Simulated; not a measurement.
## Polymorphs of NdGaO2

The calculation used DFT PBE, scalar-relativistic, plane waves, PAW, and for the lanthanide a 4f-in-core norm-conserving potential. All cells share a 660 eV cutoff and Γ-centred k meshes spaced at most about 0.3 Å⁻¹ (about 0.25 or finer for metals, 2π included). No spin polarisation.

Formation energies are uncorrected and refer to the elements' standard structures at the same level (O₂ as a molecule).

These are static total energies at zero pressure. Larger cells and other orderings weren't all tried, so the list isn't exhaustive. Kohn–Sham gaps at this level usually fall short of measured ones.

Invented guesses were relaxed alike, and ends that match in structure were merged. ΔE counts from the first row. Coordination counts O atoms around Ga and Nd (those within 1.25 times the shortest such distance or 1.15 times the sum of covalent radii; the shortest distance is added where it is long for a bond). The ends were matched against large subsets of the Crystallography Open Database and the Materials Project, so a missing match doesn't prove that a structure is unreported.

```tsv
#	reached from	type and space group	atoms	Å³/atom	coordination	ΔE (meV/atom)	gap on mesh (eV)	in databases
1	MgGaAu2 type (P6_3/mmc)	P6_3/mmc (No. 194)	8	17.0	Nd 6, Ga 6 from 2.8 Å	0	1.50	no match
2	MnCdO2 type (P4/mmm)	P4/mmm (No. 123)	4	15.6	Nd 6, Ga 6 from 2.4 Å	16	0.00	no match
3	MnGaFe2 type (P4/mmm)	P4/mmm (No. 123)	4	13.8	Nd 8, Ga 8 from 2.6 Å	256	0.00	no match
4	random cell	P6/mmm (No. 191)	4	18.0	Nd 12 from 3.6 Å, Ga 6	2028	0.00	no match
```

The lowest: Space group P6_3/mmc (No. 194), hexagonal, a = 3.502 Å, c = 12.836 Å. Nd is surrounded by 6 O at 2.41 Å; around Ga lie 6 O at 2.77 Å (long contacts); around O lie 3 Nd at 2.41 Å, 1 O at 2.64 Å and 3 Ga at 2.77 Å. Its energy over the elements is −1.938 eV/atom. It lies below the elements, which doesn't yet make it stable against other compounds or structures. An observed structure of this formula, if there is one, may be missing.

```cif
data_structure
_symmetry_space_group_name_H-M 'P 1'
_symmetry_Int_Tables_number 1
_cell_length_a 3.5021
_cell_length_b 3.5021
_cell_length_c 12.8364
_cell_angle_alpha 90.000
_cell_angle_beta 90.000
_cell_angle_gamma 120.000
_cell_volume 136.34
loop_
_atom_site_label
_atom_site_type_symbol
_atom_site_fract_x
_atom_site_fract_y
_atom_site_fract_z
_atom_site_occupancy
Nd1 Nd 0.33333 0.66667 0.75000 1
Nd2 Nd 0.66667 0.33333 0.25000 1
Ga1 Ga 0.00000 0.00000 0.00000 1
Ga2 Ga 0.00000 0.00000 0.50000 1
O1 O 0.66667 0.33333 0.85274 1
O2 O 0.33333 0.66667 0.14725 1
O3 O 0.33333 0.66667 0.35274 1
O4 O 0.66667 0.33333 0.64726 1
```

The second: Space group P4/mmm (No. 123), tetragonal, a = 3.587 Å, c = 4.848 Å. Around Nd lie 6 O at 2.42–2.54 Å and 8 Ga at 3.51 Å; Ga is surrounded by 6 O at 2.42–2.54 Å and 8 Nd at 3.51 Å; around O on its first site lie 2 Ga at 2.42 Å and 4 Nd at 2.54 Å; around O on its second site lie 2 Nd at 2.42 Å and 4 Ga at 2.54 Å. Counting O atoms around Ga and Nd, the first has Nd 6, Ga 6 from 2.8 Å and the second has Nd 6, Ga 6 from 2.4 Å. Cells relaxed within their symmetry can be saddle points. Some structure types and database cells were kept out of the candidates from the start, so a known form may be missing.

The lanthanide is trivalent by construction, without f bands, f moments or other valences. The reference runs of the other elements, and any phases without the lanthanide, used 420 eV, which shifts energies against them by under 10 meV/atom. The lanthanide's reference is the lowest of its hcp, dhcp and fcc cells.
